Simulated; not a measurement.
Ba$_{2}$N:
```yaml
crystal:
  lattice:
    - [3.95382, 0.00000, 0.00000]
    - [-1.97691, 3.42411, 0.00000]
    - [0.00000, 0.00000, 32.00000]
  atoms:
    - { symbol: Ba, position: [0.66667, 0.33333, 0.45321] }
    - { symbol: N, position: [0.00000, 0.00000, 0.50000] }
    - { symbol: Ba, position: [0.33333, 0.66667, 0.54679] }
```
The layer is periodic in x and y and isolated along z.

In-plane strain on the r²SCAN+D4-relaxed layer, atoms relaxed; r²SCAN+D4 in a plane-wave PAW code. Strained cells keep their symmetry and size, so buckling under compression is not allowed; words on stability below refer to the unstrained layer.

```tsv
strain x / y (%)	ΔE (meV/atom)	tension xx (N/m)	tension yy (N/m)	thickness (Å)	work function (eV)
-4 / -4	22.2	-2.13	-2.13	3.06	3.16
-2 / -2	5.4	-0.98	-0.98	3.03	3.15
-1 / 0	0.5	-0.35	-0.13	3.00	3.16
0 / 0	0.0	0.00	0.00	2.99	3.16
1 / 0	…	…	…	…	…
2 / 2	5.1	0.87	0.87	2.96	3.17
4 / 4	…	…	…	…	…
```

Q: Fill in the missing entries.

A: 
- 4 / 4, ΔE (meV/atom): 19.6
- 4 / 4, tension xx (N/m): 1.61
- 4 / 4, tension yy (N/m): 1.61
- 4 / 4, thickness (Å): 2.93
- 4 / 4, work function (eV): 3.17
- 1 / 0, ΔE (meV/atom): 0.5
- 1 / 0, tension xx (N/m): 0.33
- 1 / 0, tension yy (N/m): 0.12
- 1 / 0, thickness (Å): 2.99
- 1 / 0, work function (eV): 3.16

Space group P-3m1 (1T M2X-type). The layer was typed in or built on a layer type; whether it exists free-standing was not checked. The r²SCAN+D4 relaxation kept the symmetry of its start; whether a distortion lowers the energy is not shown. Scalar-relativistic: spin–orbit coupling is off unless named, which matters more the heavier the elements.

Potentials: the later of the program's two PAW sets.
